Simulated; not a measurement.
# rocksalt-structured FrCl

Method: PBE, scalar-relativistic; no spin polarisation; PAW, 600 eV, 6×6×6 k-mesh, Gaussian smearing of 0.05 eV. The datasets are the program's generated set soft_2.

```cif
data_structure
_symmetry_space_group_name_H-M 'Fm-3m'
_symmetry_Int_Tables_number 225
_cell_length_a 7.2285
_cell_length_b 7.2285
_cell_length_c 7.2285
_cell_angle_alpha 90.000
_cell_angle_beta 90.000
_cell_angle_gamma 90.000
_cell_volume 377.70
loop_
_atom_site_label
_atom_site_type_symbol
_atom_site_symmetry_multiplicity
_atom_site_Wyckoff_symbol
_atom_site_fract_x
_atom_site_fract_y
_atom_site_fract_z
_atom_site_occupancy
Fr1 Fr 4 b 0.50000 0.00000 0.00000 1
Cl1 Cl 4 a 0.00000 0.00000 0.00000 1
```

This is a trial structure made by placing the elements on a prototype's sites, so it needn't be the stable form.

The cell above was scaled in volume, its shape and atoms being fixed by the lattice's symmetry. Energies are counted from the cell above.

```json
{"V (Å³/atom)": "44.62", "ΔE (meV/atom)": "6.0", "P (GPa)": "0.78", "gap on the mesh (eV)": "4.30"}
{"V (Å³/atom)": "45.32", "ΔE (meV/atom)": "3.1", "P (GPa)": "0.54", "gap on the mesh (eV)": "4.28"}
{"V (Å³/atom)": "46.27", "ΔE (meV/atom)": "0.8", "P (GPa)": "0.26", "gap on the mesh (eV)": "4.25"}
{"V (Å³/atom)": "47.21", "ΔE (meV/atom)": "0.0", "P (GPa)": "0.01", "gap on the mesh (eV)": "4.22"}
{"V (Å³/atom)": "48.16", "ΔE (meV/atom)": "0.6", "P (GPa)": "-0.21", "gap on the mesh (eV)": "4.19"}
{"V (Å³/atom)": "49.10", "ΔE (meV/atom)": "2.4", "P (GPa)": "-0.41", "gap on the mesh (eV)": "4.16"}
{"V (Å³/atom)": "50.52", "ΔE (meV/atom)": "7.2", "P (GPa)": "-0.66", "gap on the mesh (eV)": "4.12"}
{"V (Å³/atom)": "51.93", "ΔE (meV/atom)": "13.9", "P (GPa)": "-0.86", "gap on the mesh (eV)": "4.08"}
```

(1) What do the points give for the equilibrium volume, the bulk modulus and its pressure derivative (third-order Birch–Murnaghan)?

Answer:

(1) V0 = 47.25 Å³/atom, B0 = 11.7 GPa, B0′ = 5.2.

B0·V0 = 11.7 GPa × 47.25 Å³ = 3.44 eV/atom sets the scale: near the minimum ΔE ≈ ½ B0 V0 x², with x = V/V0 − 1, and a pressure of 0.12 GPa squeezes the volume by about 1 %. At the ends of the curve: x = −5.6 % predicts 5.4 meV/atom and the run gives 6.0; x = +9.9 % predicts 16.9 meV/atom and the run gives 13.9. Compression costs more and expansion less than the parabola says, since the crystal stiffens as it shrinks; B0′ measures that.

Semilocal functionals underestimate band gaps, commonly by a third or more. For elements this heavy, spin–orbit coupling would shift levels and gaps; it isn't included here.

Timing: 8 of the runs behind this (PBE single point; inputs of 2 atoms) needed 1.5 to 9.6 s of wall time each (median 1.6 s), on 2 threads of Arm Neoverse V2. Launch command: `dft run input.yaml --threads 2 --pin off --max-ram 3072MiB --backend cpu --events-out ev --progress --plain --runs-dir out`. The hosts were shared with other jobs. The program was a development build.
